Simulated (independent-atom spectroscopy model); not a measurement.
## Electron backscattering and penetration of La₂FeCoO₆

Material: La₂FeCoO₆, density 6.642 g/cm³ (from a DFT-relaxed cell). Monte Carlo simulation with 6000 electron tracks, free-atom Dirac elastic cross sections and the Joy-Luo stopping power; no straggling, secondaries or channelling.

Beam tilt 70° from the normal.

| beam (keV) | backscatter coefficient | mean exit energy / beam energy | depth holding 99 % of tracks (nm) | median deposition depth (nm) | radius holding 90 % of exits (nm) |
| --- | --- | --- | --- | --- | --- |
| 3 | 0.56 | 0.77 | 60 | 13 | 38 |
| 5 | 0.58 | 0.79 | 130 | 30 | 81 |
| 30 | 0.61 | 0.82 | 2400 | 610 | 1400 |

Run: 0.93 s of CPU time on 1 thread of Intel(R) Xeon(R) Processor @ 2.60GHz (shared host), peak memory 0.87 GiB.
